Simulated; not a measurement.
A starting guess for BP:

```xyz
12
Lattice="5.4854 0.0000 0.0000 0.0000 5.4854 0.0000 0.0000 0.0000 5.4854" Properties=species:S:1:pos:R:3 pbc="T T T"
B      1.3714     0.0000     2.7427
B      2.7427     1.3714     0.0000
B      2.7427     4.1141     0.0000
B      4.1141     0.0000     2.7427
B      0.0000     2.7427     4.1141
B      0.0000     2.7427     1.3714
P      1.3714     2.7427     0.0000
P      0.0000     1.3714     2.7427
P      0.0000     4.1141     2.7427
P      4.1141     2.7427     0.0000
P      2.7427     0.0000     4.1141
P      2.7427     0.0000     1.3714
```

### Question
What pressure does plane-wave PAW PBE find here?

### Answer
8.0 GPa.

### Question
Cell and atoms are relaxed under the start's symmetry. What changes?

### Answer
The volume grows by 6.0 % and the energy changes by -20 meV/atom; space group Pm-3n. Structure at the end of this first relaxation, on a coarse k-mesh:
```xyz
12
Lattice="5.5937 0.0000 0.0000 0.0000 5.5937 0.0000 0.0000 0.0000 5.5937" Properties=species:S:1:pos:R:3 pbc="T T T"
B      1.3984     0.0000     2.7968
B      2.7968     1.3984     0.0000
B      2.7968     4.1952     0.0000
B      4.1952     0.0000     2.7968
B      0.0000     2.7968     4.1952
B      0.0000     2.7968     1.3984
P      1.3984     2.7968     0.0000
P      0.0000     1.3984     2.7968
P      0.0000     4.1952     2.7968
P      4.1952     2.7968     0.0000
P      2.7968     0.0000     4.1952
P      2.7968     0.0000     1.3984
```

The start of the workflow was typed in or built on a structure type; neither database checked (COD, Materials Project) lists it. It is not the phase usual at ambient conditions (space group No. 216). Symmetry was held in the PBE relaxation; its stability against distortions is not shown here.

Potentials: the later of the program's two PAW sets.
